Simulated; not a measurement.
## Formation energy of CrB-type AcHg

Level of theory: DFT, PBEsol, scalar-relativistic, no spin polarisation; plane waves to 600 eV with PAW datasets, 8×8×6 k-mesh, Gaussian smearing of 0.05 eV. The datasets are the program's generated set soft_2.

The start was a prototype's sites filled with these elements, not a measured cell.

Symmetry: Cmcm, No. 63, orthorhombic system. Conventional cell: a = 4.057 Å, b = 12.471 Å, c = 5.067 Å, α = 90.00°, β = 90.00°, γ = 90.00°. Ac (site symmetry m2m) has 7 Hg at 3.36 to 3.46 Å as nearest neighbours. Hg (site symmetry m2m) is surrounded by 2 Hg at 3.18 Å and 7 Ac at 3.36 to 3.46 Å. (Neighbours are counted to 15 % beyond the shortest distance.)

The elements were computed in their standard states with the same datasets, cutoff and functional (metals past bismuth relaxed, though not below 94.5 % of their measured volumes, the rest of the way estimated from pressure and bulk modulus). Absolute energies hang on the potentials; compare differences alone.

Energy of the relaxed cell (4 atoms, smearing extrapolated to zero): -59054.802 eV. Elements, in eV/atom: Ac -15858.377, Hg -13668.017.

Question: What is the formation energy?

Answer: [-59054.802 − (2 × -15858.377 + 2 × -13668.017)] / 4 = -0.50 eV/atom, or -49 kJ per mole of atoms.

The value is for 0 K, without zero-point energy. A negative value shows stability against the elements alone, not against other compounds or structures.

Spin–orbit coupling, which matters for such heavy elements, is left out.

Cost: the PBEsol single point behind this (4 atoms in its input) took 68 s on 4 threads (processor not recorded). The program was a development build.
